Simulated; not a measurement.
Input:

Input:
```yaml
crystal:
  lattice:
    - [3.9856976842, 0.0, 0.0]
    - [0.0, 3.9856976842, 0.0]
    - [0.0, 0.0, 3.9856976842]
  atoms:
    - { symbol: Hf, position: [0.0, 0.0, 0.0] }
    - { symbol: Pt, position: [0.5, 0.5, 0.0] }
    - { symbol: Pt, position: [0.0, 0.5, 0.5] }
    - { symbol: Pt, position: [0.5, 0.0, 0.5] }
kpoints:
  mp_grid: { grid: [10, 10, 10] }
basis: { xc_grid: 2 }
hamiltonian:
  xc: pbesol
  pseudopotentials: { kind: paw }
scf:
  occupations: { method: gaussian, width: 0.1 }
relax:
  f_tol: 0.002
  max_steps: 60
  cell: { stress_tol: 0.015 }
output: { eigenvalues: true }
```

Output (shortened):

```
Pseudopotential: Hf, paw, valence charge 26
Pseudopotential: Pt, paw, valence charge 18
Functional definition: PBEsol
Crystal: 4 atoms, lattice volume = 63.316 Å³
Basis set: ecut = 420 eV, 1237 PW (Γ), exchange–correlation on 54×54×54 points (8 copies of the dense FFT grid, shifted against one another)
Bands: 48, of which v1, the nominal top of the filled ones, is band 40 counted from 1 (39 counted from 0)
Symmetry: 48 space group operations
Space group: Pm-3m (ITA 221), of the structure as read, at distance tolerance 4.0e-5 Å
k-points: 56 of 1000
SCF iter   1: F=—  HF=-52753.856409 eV  |F-HF|=—  |Δ(HF+E_count)|=         —  Δρ=5.64e-3  dr2=7.22e-3  ethr=1.77e-3  ⟨swp⟩=5.4  Hψ=8612  notcnv=0
preconditioner: auto → Resta (q_TF=auto, 2.837 Å⁻¹)
SCF iter   2: F=—  HF=-52753.857827 eV  |F-HF|=—  |Δ(HF+E_count)|=   1.42e-3  Δρ=2.93e-3  dr2=1.75e-3  ethr=9.02e-6  ⟨swp⟩=2.8  Hψ=5344  notcnv=0
SCF iter   3: F=—  HF=-52753.857693 eV  |F-HF|=—  |Δ(HF+E_count)|=   1.34e-4  Δρ=4.84e-4  dr2=9.21e-5  ethr=2.19e-6  ⟨swp⟩=2.0  Hψ=3762  notcnv=0
SCF iter   4: F=—  HF=-52753.857624 eV  |F-HF|=—  |Δ(HF+E_count)|=   6.86e-5  Δρ=1.87e-4  dr2=1.22e-5  ethr=1.15e-7  ⟨swp⟩=2.0  Hψ=4536  notcnv=0
SCF iter   5: F=—  HF=-52753.857651 eV  |F-HF|=—  |Δ(HF+E_count)|=   2.66e-5  Δρ=4.26e-5  dr2=8.76e-7  ethr=1.52e-8  ⟨swp⟩=2.2  Hψ=3911  notcnv=0
SCF iter   6: F=-52753.857651 eV  HF=-52753.857651 eV  |F-HF|=5.65e-8  |Δ(HF+E_count)|=   1.99e-7  Δρ=1.19e-5  dr2=5.41e-8  ethr=1.25e-10  ⟨swp⟩=7.2  Hψ=11157  notcnv=0
SCF 1 converged in 6 iterations: F = -52753.857651 eV  dr2 = 5.41e-8
relax step   1: F+E_penalty+E_count = -52753.85765059 eV  Δ(F+E_penalty+E_count) = +0.000e0 eV  max|allowed force component| = 0.0 eV/Å  Δτ_max = 0.0000 Å  P = +0.050 GPa  Ω = 63.316 Å³  (6 SCF iters, dr2 threshold 1.00e-7 eV, accepted)
Crystal: 4 atoms, lattice volume = 63.358 Å³
iter 1 solved again at ethr=4.99e-8 eV; its pass at ethr=3.10e-3 eV (dr2=3.99e-5 eV) is discarded
SCF iter   1: F=—  HF=-52753.857600 eV  |F-HF|=—  |Δ(HF+E_count)|=         —  Δρ=1.67e-4  dr2=4.08e-5  ethr=4.99e-8  ⟨swp⟩=2.4  Hψ=10269  notcnv=0
preconditioner: auto → Resta (q_TF=auto, 2.836 Å⁻¹)
SCF iter   2: F=—  HF=-52753.857627 eV  |F-HF|=—  |Δ(HF+E_count)|=   2.66e-5  Δρ=8.85e-5  dr2=1.21e-5  ethr=4.99e-8  ⟨swp⟩=1.0  Hψ=2688  notcnv=0
SCF iter   3: F=—  HF=-52753.857621 eV  |F-HF|=—  |Δ(HF+E_count)|=   6.07e-6  Δρ=2.27e-5  dr2=7.28e-7  ethr=1.52e-8  ⟨swp⟩=2.0  Hψ=3238  notcnv=0
SCF iter   4: F=—  HF=-52753.857623 eV  |F-HF|=—  |Δ(HF+E_count)|=   2.20e-6  Δρ=1.08e-5  dr2=8.66e-8  ethr=9.10e-10  ⟨swp⟩=2.0  Hψ=4435  notcnv=0
iter 5 did not close the SCF: its close was put off for the readings that it lacked (scf_convergence_deferred on its scf_iter line)
SCF iter   5: F=-52753.857623 eV  HF=-52753.857623 eV  |F-HF|=9.31e-10  |Δ(HF+E_count)|=   1.83e-8  Δρ=3.33e-6  dr2=3.20e-9  ethr=1.08e-10  ⟨swp⟩=2.0  Hψ=4668  notcnv=0
SCF iter   6: F=-52753.857623 eV  HF=-52753.857623 eV  |F-HF|=1.38e-10  |Δ(HF+E_count)|=  8.00e-11  Δρ=4.97e-7  dr2=2.21e-10  ethr=4.00e-12  ⟨swp⟩=2.0  Hψ=9476  notcnv=0
SCF 2 converged in 6 iterations: F = -52753.857623 eV  dr2 = 2.21e-10
relax step   2: F+E_penalty+E_count = -52753.85762280 eV  Δ(F+E_penalty+E_count) = +2.780e-5 eV  max|allowed force component| = 0.0 eV/Å  Δτ_max = 0.0000 Å  P = -0.123 GPa  Ω = 63.358 Å³  energy of the carried Pulay correction = -1.818e-5 eV  (6 SCF iters, …
Crystal: 4 atoms, lattice volume = 63.328 Å³
iter 1 solved again at ethr=2.57e-8 eV; its pass at ethr=3.10e-3 eV (dr2=2.06e-5 eV) is discarded
SCF iter   1: F=—  HF=-52753.857621 eV  |F-HF|=—  |Δ(HF+E_count)|=         —  Δρ=1.19e-4  dr2=2.09e-5  ethr=2.57e-8  ⟨swp⟩=2.2  Hψ=10336  notcnv=0
preconditioner: auto → Resta (q_TF=auto, 2.837 Å⁻¹)
SCF iter   2: F=—  HF=-52753.857651 eV  |F-HF|=—  |Δ(HF+E_count)|=   3.02e-5  Δρ=6.26e-5  dr2=6.27e-6  ethr=2.57e-8  ⟨swp⟩=1.0  Hψ=2688  notcnv=0
SCF iter   3: F=—  HF=-52753.857647 eV  |F-HF|=—  |Δ(HF+E_count)|=   3.42e-6  Δρ=1.34e-5  dr2=2.74e-7  ethr=7.83e-9  ⟨swp⟩=2.0  Hψ=3209  notcnv=0
SCF iter   4: F=—  HF=-52753.857647 eV  |F-HF|=—  |Δ(HF+E_count)|=   1.33e-7  Δρ=7.33e-6  dr2=3.32e-8  ethr=3.43e-10  ⟨swp⟩=2.0  Hψ=4468  notcnv=0
SCF iter   5: F=—  HF=-52753.857647 eV  |F-HF|=—  |Δ(HF+E_count)|=   1.11e-8  Δρ=2.55e-6  dr2=1.87e-9  ethr=4.15e-11  ⟨swp⟩=2.0  Hψ=3906  notcnv=0
SCF iter   6: F=—  HF=-52753.857647 eV  |F-HF|=—  |Δ(HF+E_count)|=  2.91e-11  Δρ=3.32e-7  dr2=7.86e-11  ethr=2.34e-12  ⟨swp⟩=2.2  Hψ=4549  notcnv=0
SCF iter   7: F=—  HF=-52753.857647 eV  |F-HF|=—  |Δ(HF+E_count)|=  7.28e-12  Δρ=9.34e-8  dr2=4.39e-12  ethr=1.00e-12  ⟨swp⟩=1.0  Hψ=2688  notcnv=0
SCF iter   8: F=-52753.857647 eV  HF=-52753.857647 eV  |F-HF|=1.46e-11  |Δ(HF+E_count)|=  7.28e-12  Δρ=1.49e-8  dr2=9.96e-14  ethr=1.00e-12  ⟨swp⟩=4.2  Hψ=9571  notcnv=0
SCF 3 converged in 8 iterations: F = -52753.857647 eV  dr2 = 9.96e-14
relax step   3: F+E_penalty+E_count = -52753.85764727 eV  Δ(F+E_penalty+E_count) = +3.326e-6 eV  max|allowed force component| = 0.0 eV/Å  Δτ_max = 0.0000 Å  P =  0.000 GPa  Ω = 63.328 Å³  energy of the carried Pulay correction = -5.277e-6 eV  (8 SCF iters, accepted)
Crystal: 4 atoms, lattice volume = 63.328 Å³
iter 1 solved again at ethr=1.99e-8 eV; its pass at ethr=3.10e-3 eV (dr2=1.59e-5 eV) is discarded
SCF iter   1: F=—  HF=-52753.857631 eV  |F-HF|=—  |Δ(HF+E_count)|=         —  Δρ=1.28e-6  dr2=2.41e-10  ethr=1.99e-8  ⟨swp⟩=3.3  Hψ=15801  notcnv=0
preconditioner: auto → Resta (q_TF=auto, 2.837 Å⁻¹)
SCF iter   2: F=—  HF=-52753.857661 eV  |F-HF|=—  |Δ(HF+E_count)|=   2.91e-5  Δρ=6.63e-7  dr2=6.47e-11  ethr=1.00e-12  ⟨swp⟩=3.0  Hψ=6890  notcnv=0
SCF iter   3: F=—  HF=-52753.857661 eV  |F-HF|=—  |Δ(HF+E_count)|=  2.91e-11  Δρ=3.64e-7  dr2=1.97e-11  ethr=1.00e-12  ⟨swp⟩=1.0  Hψ=2688  notcnv=0
SCF iter   4: F=—  HF=-52753.857661 eV  |F-HF|=—  |Δ(HF+E_count)|=  2.18e-11  Δρ=4.51e-8  dr2=1.03e-12  ethr=1.00e-12  ⟨swp⟩=1.0  Hψ=2688  notcnv=0
iter 5 did not close the SCF: its close was put off for the readings that it lacked (scf_convergence_deferred on its scf_iter line)
SCF iter   5: F=-52753.857661 eV  HF=-52753.857661 eV  |F-HF|=4.37e-11  |Δ(HF+E_count)|=  3.64e-11  Δρ=1.29e-8  dr2=1.23e-13  ethr=1.00e-12  ⟨swp⟩=1.0  Hψ=2688  notcnv=0
iter 6 did not close the SCF: its close was put off for the readings that it lacked (scf_convergence_deferred on its scf_iter line)
SCF iter   6: F=-52753.857661 eV  HF=-52753.857661 eV  |F-HF|=2.18e-11  |Δ(HF+E_count)|=  2.18e-11  Δρ=6.12e-9  dr2=9.80e-15  ethr=1.00e-12  ⟨swp⟩=1.0  Hψ=2688  notcnv=0
iter 7 did not close the SCF: its close was put off for the readings that it lacked (scf_convergence_deferred on its scf_iter line)
SCF iter   7: F=-52753.857661 eV  HF=-52753.857661 eV  |F-HF|=0.00e0  |Δ(HF+E_count)|=  2.18e-11  Δρ=3.40e-9  dr2=2.98e-15  ethr=1.00e-12  ⟨swp⟩=1.0  Hψ=2688  notcnv=0
iter 8 did not close the SCF: its close was put off for the readings that it lacked (scf_convergence_deferred on its scf_iter line)
SCF iter   8: F=-52753.857661 eV  HF=-52753.857661 eV  |F-HF|=0.00e0  |Δ(HF+E_count)|=    0.00e0  Δρ=1.35e-9  dr2=5.01e-16  ethr=1.00e-12  ⟨swp⟩=1.0  Hψ=2688  notcnv=0
SCF iter   9: F=-52753.857661 eV  HF=-52753.857661 eV  |F-HF|=1.46e-11  |Δ(HF+E_count)|=    0.00e0  Δρ=2.37e-10  dr2=1.87e-17  ethr=1.00e-12  ⟨swp⟩=1.1  Hψ=5667  notcnv=0
SCF 4 converged in 9 iterations: F = -52753.857661 eV  dr2 = 1.87e-17
relax step   4: F+E_penalty+E_count = -52753.85766056 eV  Δ(F+E_penalty+E_count) = -1.330e-5 eV  max|allowed force component| = 0.0 eV/Å  Δτ_max = 0.0000 Å  P =  0.000 GPa  Ω = 63.328 Å³  stress off target by 4.36e-4 GPa  SCF on the basis re-selected at this …
basis re-selected at this cell: Δ(F+E_penalty+E_count) = -1.330e-5 eV, ΔP =  0.000 GPa vs the last step
the relaxation is at rest under the 48 symmetry operations that the run kept from its start: a minimum is not shown …
SCF converged after 9 iterations
Stability not checked: this state was not tested for a lower state beside it, because too few of the mixer's solves of this state at the end of the SCF gave a …
Free energy (F): -52753.857661 eV
Harris-Foulkes:  -52753.857661 eV  (|F-HF|=1.46e-11)
Internal energy: -52753.855615 eV  (E = F + TS)
E sigma→0 (E₀):  -52753.856638 eV
Entropy (-TS):   -0.002045 eV (-0.511 meV/atom)
Fermi energy:    24.682204 eV
--- Per-component energies (eV) ---
  E_band       = -243.614359
  E_kinetic    = 2341.430299
  E_local      = -9040.827559  (includes V_loc(G=0)·N_el)
  E_nonlocal   = -631.727974
  E_hartree    = 3859.887433
  E_xc         = -1082.382007
  E_vxc        = -1177.970353  (∫ρ·V_xc dr)
  E_paw        = -34756.255215  (= ΣΔE_a)
  E_vpaw       = 545.705787  (= ΣTr[D̂ρ^β])
  E_aug_tail   = 0.000575  (compensation charges beyond the density's cutoff)
  E_ewald      = -13446.093202
  E_core_change = 2.112035  (= ΣΔE_core)
  E_smearing   = -0.002045  (= −TS)
  E_closure    =  0.000000  (closes the sum)
  Σ components = -52753.857661   (vs F -52753.857661, Δ=0.00e0)
  [band-id]    e_kinetic+e_local+e_nonlocal+2·e_hartree+e_vxc+e_vpaw+e_augmentation_tail = -243.614359   (vs E_band -243.614359, Δ=1.69e-7)
--- Forces (eV/Å), atoms counted from 1 ---
  atom   1  Hf     0.00000000     0.00000000     0.00000000
  atom   2  Pt     0.00000000     0.00000000     0.00000000
  atom   3  Pt     0.00000000     0.00000000     0.00000000
  atom   4  Pt     0.00000000     0.00000000     0.00000000
  max |Σ_I F_I| component: 0.0 eV/Å
--- Stress (GPa, compression-positive) ---
       -0.000436       0.000000       0.000000
        0.000000      -0.000436       0.000000
        0.000000       0.000000      -0.000436
  P = ⅓ Tr σ = -0.0004 GPa (-0.004 kbar)
--- Band table (eV; the first three rows and the last of 56) ---
  k-point 0: bands = ["-74.7372", "-74.7110", "-74.7110", "-38.4316", "-29.0528", "-29.0528", "-29.0528", "-28.9223", "-28.9223", "-28.9223", "-28.7613", "-28.7613", "-28.7613", "-7.1019", "-7.1019", "-7.1019", "11.6211", "11.6211", "11.6211", "11.6244", …
  k-point 1: bands = ["-74.7367", "-74.7116", "-74.7110", "-38.4317", "-29.0491", "-29.0491", "-29.0469", "-28.9233", "-28.9233", "-28.9226", "-28.7675", "-28.7640", "-28.7640", "-7.1087", "-7.1030", "-7.1030", "11.6199", "11.6208", "11.6208", "11.6230", …
  k-point 2: bands = ["-74.7350", "-74.7132", "-74.7110", "-38.4318", "-29.0388", "-29.0388", "-29.0298", "-28.9265", "-28.9265", "-28.9233", "-28.7854", "-28.7712", "-28.7712", "-7.1266", "-7.1058", "-7.1058", "11.6169", "11.6194", "11.6198", "11.6198", …
  k-point 55: bands = ["-74.7197", "-74.7197", "-74.7197", "-38.4296", "-29.0788", "-29.0616", "-29.0616", "-29.0616", "-28.8288", "-28.8288", "-28.8288", "-28.7396", "-28.7396", "-7.1319", "-7.1319", "-7.1319", "11.6203", "11.6203", "11.6203", "11.6250", …
--- Relaxed structure (3 steps of the walk, 2 accepted, 1 SCFs on fresh bases) ---
  F+E_penalty+E_count = -52753.85766056 eV   max|allowed force component| = 0.0 eV/Å   (the final SCF, on the basis selected at the relaxed cell)
  cell:  # Å, volume = 63.3283 Å³
    - [3.985956465195683, 0.0, 0.0]
    - [0.0, 3.985956465195683, 0.0]
    - [0.0, 0.0, 3.985956465195683]
  atoms:
    - { symbol: Hf, position: [-5.218791219986003e-47, -6.409041849105617e-48, 7.324619256120705e-48] }
    - { symbol: Pt, position: [0.5, 0.5, -1.4649423376015324e-47] }
    - { symbol: Pt, position: [-9.613600566612866e-47, 0.5, 0.5] }
    - { symbol: Pt, position: [0.5, -3.570746833565421e-47, 0.5] }
```

Cost: around 23 core-seconds (rough) on shared cores.

The first step of the workflow began from a Materials Project structure, measured or hypothetical; the Crystallography Open Database copy checked does not list it. COD files the formula under space group No. 194. Whether it is the stable phase at ambient conditions was not checked. Symmetry was held in the PBEsol relaxation; whether a distortion lowers the energy is not shown. No spin polarisation was allowed. Spin–orbit coupling is left out wherever it is not named.

Potentials: the later of the program's two PAW sets.

The program is a plane-wave DFT code.
